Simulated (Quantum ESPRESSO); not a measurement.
CaTiF$_{6}$, space group R-3m (No. 166):

```
CaTiF6
1.0
    2.91224     1.68139     4.78118
   -2.91224     1.68139     4.78118
    0.00000    -3.36277     4.78118
Ca Ti F
1 1 6
Direct
  0.50000   0.50000   0.50000
  0.00000   0.00000   0.00000
  0.77292   0.77292   0.22789
  0.22708   0.22708   0.77211
  0.22789   0.77292   0.77292
  0.77211   0.22708   0.22708
  0.77292   0.22789   0.77292
  0.22708   0.77211   0.22708
```
The geometry is a computed Materials Project entry, not a measured one. It is CaTiF6 in R-3m; whether this form has been observed was not checked. Stability against distortions was not tested. Forces on the atoms reach 0.15 eV/Å at this level. The run has no spin polarisation.

```json
[
 {"site": "Ca", "Wyckoff letter": "b", "site symmetry": "-3m"},
 {"site": "Ti", "Wyckoff letter": "a", "site symmetry": "-3m"},
 {"site": "F", "Wyckoff letter": "h", "site symmetry": "m"}
]
```

Cores are frozen. Against all-electron runs on small test molecules, this scheme's |Vzz| missed by −6 to +4 % (−29 % in KF) on F.

Q: Where does symmetry force the field gradient to vanish or to be axial, and what does a PBE PAW density (pw.x of a modified build of Quantum ESPRESSO, JTH datasets) with the all-electron reconstruction of Petrilli and co-workers give?

A: 
```
site                                by symmetry  Vzz (a.u.)   η_Q
----  -----------------------------------------  ----------  ----
Ca    axial, η = 0 (an axis of order 3 or more)  under 0.02     –
Ti    axial, η = 0 (an axis of order 3 or more)  under 0.02     –
F                                     η is free       0.644  0.00
```
